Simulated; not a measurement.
## Polymorphs and borrowed structures of SbSeBr

SbSeBr was placed in 6 structures, taken from a database of computed structures, borrowed from other compounds or built from prototypes, and relaxed with PBEsol and then r2SCAN+rVV10, symmetry kept. Energies are static, from a final single point; gaps are the least over its mesh and special points. Computed values for non-magnetic cells; some structures come from databases, others from prototypes and may be hypothetical.

```csv
start,ends in,volume (Å³/atom),"energy, r2SCAN+rVV10 (meV/atom)","gap, r2SCAN+rVV10 (eV)",shaken (PBEsol)
AlClO type (No. 59),Pmmn,31.32,96,0.72,falls 4 meV
NaBeAs type (No. 194),P6_3/mmc,24.81,1013,metal,not tested
CaClF type (No. 129),P4/nmm,25.38,397,0.11,falls 199 meV
LiBeP type (No. 129),P4/nmm,27.55,191,0.22,falls 134 meV
YOF type (No. 166),R-3m,30.27,51,0.94,returns (6 atoms)
database cell Pnma (12 atoms),Pnma,28.92,0,1.58,not tested
```
Energies count from the lowest cell; the last column tells what a randomly displaced small cell does when relaxed without symmetry, which tests only the distortions that fit it.

Of the symmetric cells the lowest is the one started from database cell Pnma (12 atoms), which ends in Pnma (No. 62), 51 meV an atom below the next (YOF type (No. 166)). Other structures, not tried here, could lie lower.

The falls are PBEsol's, in meV an atom on the shaken cell's own mesh; a cell that falls isn't a minimum, and its place in the table may change once it distorts.

The cells in order of energy (the first three):
- database cell Pnma (12 atoms): Pnma, 28.92 Å³ an atom. Sb is surrounded by 3 Se at 2.63–2.78 Å and 2 Br at 2.97 Å; Se is surrounded by 3 Sb at 2.63–2.78 Å; Br is surrounded by 2 Sb at 2.97 Å.
- YOF type (No. 166): R-3m, 30.27 Å³ an atom. Sb has 3 Se at 2.78 Å and 3 Br at 2.99 Å; Se has 3 Sb at 2.78 Å; Br has 3 Sb at 2.99 Å.
- AlClO type (No. 59): Pmmn, 31.32 Å³ an atom. Around Sb lie 2 Se at 2.58 Å and 2 Br at 2.90 Å; around Se lie 2 Sb at 2.58 Å; around Br lie 2 Sb at 2.90 Å.

The lowest symmetric cell:
```
CELL_PARAMETERS angstrom
8.42290 0.00000 0.00000
0.00000 4.01349 0.00000
0.00000 0.00000 10.26698
ATOMIC_POSITIONS crystal
Sb 0.11699 0.25000 0.13558
Sb 0.88301 0.75000 0.86442
Sb 0.38301 0.75000 0.63558
Sb 0.61699 0.25000 0.36442
Se 0.32507 0.25000 0.45446
Se 0.67493 0.75000 0.54554
Se 0.17493 0.75000 0.95446
Se 0.82507 0.25000 0.04554
Br 0.02076 0.25000 0.68431
Br 0.97924 0.75000 0.31569
Br 0.47924 0.75000 0.18431
Br 0.52076 0.25000 0.81569
```

No spin-orbit coupling is included; it can move band edges with weight on the heavy atoms by tenths of an eV.

Wall time of the runs with 6 to 12 atoms in the input: r2SCAN+rVV10 single point (6 runs), 16 s to 2.1 min each; PBEsol relaxation (10 runs), 71 s to 9.8 min each; r2SCAN+rVV10 relaxation (6 runs), 70 s to 7.3 min each. They ran on 2 to 4 threads of various AMD EPYC, Arm Neoverse and Intel Xeon processors. Launch command of the longest: `dft run input.yaml --threads 2 --pin off --max-ram 2211MiB --backend cpu --events-out ev --progress --plain --runs-dir out`. Each time covers all that its run computed. The hosts were shared with other jobs. The program was a development build.
